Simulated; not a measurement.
GdRh:
```cif
data_GdRh
_chemical_formula_sum 'Gd1 Rh1'
_space_group_name_H-M_alt 'P 1'
_space_group_IT_number 1
_cell_length_a 3.44761
_cell_length_b 3.44761
_cell_length_c 3.44761
_cell_angle_alpha 90.000
_cell_angle_beta 90.000
_cell_angle_gamma 90.000
loop_
_space_group_symop_operation_xyz
  'x, y, z'
loop_
_atom_site_label
_atom_site_type_symbol
_atom_site_fract_x
_atom_site_fract_y
_atom_site_fract_z
_atom_site_occupancy
Gd1 Gd 0.00000 0.00000 0.00000 1
Rh1 Rh 0.50000 0.50000 0.50000 1
```
The run started spin-polarised and ended ferromagnetic.

Relaxed with r²SCAN.

### Question
Which orbitals make up the states near the Fermi level in r²SCAN (plane waves, PAW)?

### Answer
Within 0.5 eV of the Fermi level: Rh 4d 43 %, Gd 5d 36 %, Rh 5s 10 %. Projections are on Löwdin-orthogonalised atomic valence shells; empty p or d shells of many metals are not among them.

### Question
Tabulate the density of states.

### Answer
States/eV per cell of 2 atoms, in 0.25 eV bins, energy from the Fermi level.

| E (eV) | total | Gd 4f | Rh 4d | Gd 5d |
|---|---|---|---|---|
| -6.45 | 0.00 | 0.00 | 0.00 | 0.00 |
| -6.20 | 0.01 | 0.00 | 0.00 | 0.00 |
| -5.95 | 0.04 | 0.00 | 0.00 | 0.00 |
| -5.70 | 0.06 | 0.00 | 0.00 | 0.00 |
| -5.45 | 0.10 | 0.00 | 0.00 | 0.00 |
| -5.20 | 1.41 | 1.19 | 0.06 | 0.01 |
| -4.95 | 26.84 | 26.41 | 0.20 | 0.07 |
| -4.70 | 0.24 | 0.04 | 0.01 | 0.01 |
| -4.45 | 0.26 | 0.01 | 0.01 | 0.02 |
| -4.20 | 0.55 | 0.01 | 0.11 | 0.14 |
| -3.95 | 1.38 | 0.02 | 0.53 | 0.40 |
| -3.70 | 2.42 | 0.03 | 1.24 | 0.62 |
| -3.45 | 3.31 | 0.05 | 2.03 | 0.74 |
| -3.20 | 4.47 | 0.06 | 2.99 | 0.90 |
| -2.95 | 3.37 | 0.05 | 2.35 | 0.67 |
| -2.70 | 5.07 | 0.04 | 3.97 | 0.88 |
| -2.45 | 5.67 | 0.06 | 4.69 | 0.77 |
| -2.20 | 4.68 | 0.06 | 3.99 | 0.49 |
| -1.95 | 4.82 | 0.07 | 4.09 | 0.37 |
| -1.70 | 3.59 | 0.05 | 2.89 | 0.32 |
| -1.45 | 2.48 | 0.03 | 1.85 | 0.32 |
| -1.20 | 1.36 | 0.01 | 0.79 | 0.29 |
| -0.95 | 0.97 | 0.01 | 0.43 | 0.28 |
| -0.70 | 0.95 | 0.02 | 0.38 | 0.32 |
| -0.45 | 0.89 | 0.02 | 0.37 | 0.29 |
| -0.20 | 0.83 | 0.02 | 0.38 | 0.26 |
| 0.05 | 0.70 | 0.01 | 0.34 | 0.24 |
| 0.30 | 0.97 | 0.03 | 0.40 | 0.38 |
| 0.55 | 1.23 | 0.04 | 0.42 | 0.54 |
| 0.80 | 1.31 | 0.06 | 0.39 | 0.62 |
| 1.05 | 1.53 | 0.10 | 0.39 | 0.76 |
| 1.30 | 1.88 | 0.19 | 0.40 | 0.98 |
| 1.55 | 2.32 | 0.47 | 0.39 | 1.17 |
| 1.80 | 3.85 | 1.88 | 0.36 | 1.36 |
| 2.05 | 12.41 | 10.32 | 0.41 | 1.33 |
| 2.30 | 14.18 | 12.27 | 0.42 | 1.22 |
| 2.55 | 3.45 | 1.14 | 0.30 | 1.67 |
| 2.80 | 2.52 | 0.33 | 0.29 | 1.66 |
| 3.05 | 1.37 | 0.13 | 0.11 | 0.96 |
| 3.30 | 1.29 | 0.08 | 0.08 | 0.94 |
| 3.55 | 1.64 | 0.11 | 0.11 | 1.17 |
| 3.80 | 1.32 | 0.08 | 0.10 | 0.98 |
| 4.05 | 1.12 | 0.06 | 0.09 | 0.85 |
| 4.30 | 1.11 | 0.04 | 0.09 | 0.84 |
| 4.55 | 1.25 | 0.04 | 0.10 | 0.95 |
| 4.80 | 1.15 | 0.02 | 0.11 | 0.86 |

Space group Pm-3m (CsCl type). The workflow started from a Materials Project entry (that database holds measured and hypothetical structures alike); the Crystallography Open Database files this formula in space group No. 221, but the cells were not matched. Whether it is the stable phase at ambient conditions was not checked. The cell was relaxed with r²SCAN under the symmetry of its start; whether a distortion lowers the energy is not shown. Magnetic state: ferromagnetic, chosen from 4 collinear starts compared on coarse meshes (ties went to the first, and starts can fall back to one state), not a proven ground state. Caveat: open 4f shells can settle in a state that is not the lowest. Other orbital occupations within this spin state were not tried. No Hubbard U is applied. Spin–orbit coupling is left out wherever it is not named.

Potentials: the later of the program's two PAW sets.
